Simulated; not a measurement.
The relaxed structure here is a generated cell of Pt: the first start was made by placing the elements on the sites of a structure type, and the end was not matched to a known phase here, so it may be hypothetical. Known forms of Pt include space group No. 225.

A relaxed structure of Pt. Space group Pm-3n (No. 223). All values below come from r2SCAN (plane waves to 500 eV, PAW, scalar-relativistic).

Space group Pm-3n (No. 223); a = 5.0245 Å, b = 5.0245 Å, c = 5.0245 Å, α = 90.00°, β = 90.00°, γ = 90.00°

```tsv
atom	site	symmetry	x	y	z
Pt	6c	-4m.2	0.0000	0.5000	0.2500
Pt	2a	m-3.	0.0000	0.0000	0.0000
```

- Volume per atom: 15.86 Å³
- Density: 20.43 g/cm³
- Band gap: zero (metallic)
- Density of states at the Fermi level: about 1.7 states/eV/atom (0.05 eV Fermi–Dirac broadening, 9×9×9 k-mesh)
- Shortest distances: Pt–Pt 2.51 Å
- k-mesh: 9×9×9

The run was not spin-polarised, so magnetic states were not tried.

The run could not lose the symmetry of its start, so the end can be a saddle point.

All atoms sit on sites fixed by symmetry, so only the cell could relax.
